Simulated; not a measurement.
B₂O₃ in space group P3_121 (No. 152; B on 6c, O on 6c, O on 3a) at seven volumes, r²SCAN in a plane-wave PAW code, shape and atoms relaxed at each. One row is withheld.

```
V (Å³/atom)  P (GPa)  gap on the k-mesh (eV)
-----------  -------  ----------------------
8.312           5.79                    7.54
8.586           3.38                    7.49
8.860           1.48                    7.42
9.134           0.00                    7.36
9.408              ?                       ?
9.682          -1.96                    7.22
9.956          -2.55                    7.16
```

### Question
Fit the shown pressures and predict the withheld one.

### Answer
P = (3/2)B₀(x^(7/2) − x^(5/2))[1 + (3/4)(B′ − 4)(x − 1)] with x = (V₀/V)^(2/3). Least squares on the six rows gives V₀ = 9.136 Å³/atom, B₀ = 42.5 GPa, B′ = 7.99. At V = 9.408, x = 0.9806 and P = -1.11 GPa. The run itself gave -1.12 GPa.

### Question
Do the same for the gap.

### Answer
A parabola in y = ln(V/V₀) gives E_g = 7.36 + (-2.2)y + (-2)y² eV; at y = 0.0293 that is 7.29 eV. The run gave 7.29 eV.

The first step of the workflow began from a Materials Project structure, measured or hypothetical; the Crystallography Open Database files this formula in space group No. 152, but the cells were not matched. Its standing as an ambient phase is unchecked. The r²SCAN relaxation kept the symmetry of its start; phonons on a q-mesh show no instability.

Potentials: the earlier of the program's two PAW sets. The files were generated under PBE; for other functionals the program regenerates the frozen cores, and for LDA and PBEsol the local potential too.
